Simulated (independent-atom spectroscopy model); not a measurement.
Simulated for a thin foil from relativistic binary-encounter-Bethe cross sections with tabulated yields, Coster-Kronig feeding and branching; no absorption or detector response. Only a fixed set of main lines is modelled (Kα, Kβ; from Sc Lℓ, Lη, Lα, Lβ1-4,6,15, Lγ1-3; from Gd Mα and Mβ, which are rough), and Siegbahn partners within 80 eV are merged at their weighted mean. Lines under 0.5 % are left out. Conditions: 200 keV beam, spectrum up to 20 keV.

Q: Every element of the compound shows at least one peak. Which elements are present, and in what ratio?

```tsv
energy (keV)	relative intensity
1.120	3.5
1.155	1.3
1.282	75.3
1.317	31.8
1.384	4.4
2.347	31.2
2.444	16.1
2.503	3.7
2.660	1.1
2.838	100.0
2.990	37.1
3.062	8.6
3.087	0.69
3.172	8.1
3.329	3.1
3.553	1.5
9.184	1.0
10.450	1.9
10.532	61.6
10.551	17.2
11.724	9.0
12.307	0.86
12.614	6.6
12.620	3.7
12.794	0.93
14.765	1.3
```

In this model the signal per atom, relative to the largest, is 0.604 for the peak at 1.282, 1.00 for the peak at 2.347, 0.642 for the peak at 2.838.

A: As₄Pd₅Pb. Assignments: 1.120 As Lℓ, 1.155 As Lη, 1.282 As Lα1,2, 1.317 As Lβ1, 1.384 As Lβ3,4, 2.347 Pb Mα1,2, 2.444 Pb Mβ, 2.503 Pd Lℓ, 2.660 Pd Lη, 2.838 Pd Lα1,2, 2.990 Pd Lβ1, 3.062 Pd Lβ3,4, 3.087 Pd Lβ6, 3.172 Pd Lβ2,15, 3.329 Pd Lγ1, 3.553 Pd Lγ2,3, 9.184 Pb Lℓ, 10.450 Pb Lα2, 10.532 As Kα1,2, 10.551 Pb Lα1, 11.724 As Kβ1,3, 12.307 Pb Lβ4, 12.614 Pb Lβ1, 12.620 Pb Lβ2,15, 12.794 Pb Lβ3, 14.765 Pb Lγ1. Intensity over signal per atom gives As 75.3/0.604 ≈ 120, Pb 31.2/1.00 ≈ 31, Pd 100.0/0.642 ≈ 160, in the ratio 4 : 1 : 5.
